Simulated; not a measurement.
EuIn (P4/mmm); start Eu1↑ Eu2↓.

```
Eu In
1.0
     3.79456   -3.79456    0.00000
     3.79456    3.79456    0.00000
     3.79456    0.00000    4.30074
Eu In
2 2
Cartesian
  0.0000 0.0000 0.0000
  3.7946 0.0000 0.0000
  5.6918 -1.8973 2.1504
  5.6918 1.8973 2.1504
```

Geometry: a structure from the Materials Project, repeated to hold the magnetic orders; nothing is relaxed.

Functional, mesh and filling: PBE, 8×8×8 k mesh, Fermi–Dirac smearing of 0.05 eV. LAPW is all-electron LAPW. Site moments are integrated in spheres about the atoms. Start moments (μB): Eu1 7, Eu2 -7.

Iteration by iteration:

```csv
iteration,Harris–Foulkes energy less the last (meV),density residual (eV),M (μB),∫|m| (μB)
1,119.808,1.1e-01,0.0000,14.0020
2,70.322,1.0e-01,0.0000,13.9678
3,21.116,5.3e-02,0.0000,13.9789
4,2.844,3.8e-02,0.0000,13.9419
5,-0.269,1.8e-02,0.0000,13.9589
6,1.406,6.2e-04,0.0000,13.9557
7,0.906,1.1e-04,0.0000,13.9606
8,0.412,2.9e-05,0.0000,13.9626
9,0.004,1.5e-06,0.0000,13.9673
10,0.001,6.4e-07,0.0000,13.9677
11,0.000,5.5e-08,0.0000,13.9679
12,0.000,1.8e-09,0.0000,13.9680
13,0.000,1.3e-09,0.0000,13.9681
```

Site moments (μB): Eu1 6.90, Eu2 -6.90, In3 0.00, In4 0.00. Cell moment 0.00 μB.

Without U a semilocal functional puts the f levels too near the Fermi level, which can change moments and the order of magnetic states; site and cell moments are spin moments. Spin–orbit coupling is left out although heavy atoms are present. With open f shells a run can end in a state that isn't the lowest. These are results for the start and cell typed. The real compound can order otherwise, in a larger cell, or not at all, since semilocal functionals at zero temperature often overstate magnetism.

Time and hardware: the run behind this (4 atoms in its input) took 81 s on 2 threads of Arm Neoverse V1, with a peak memory of 1.3 GiB. Command: `dft run input.yaml --threads 2 --pin off --max-ram 6144MiB --backend cpu --events-out ev --progress --plain --runs-dir out`. The host was shared with other jobs. The program was a development build.
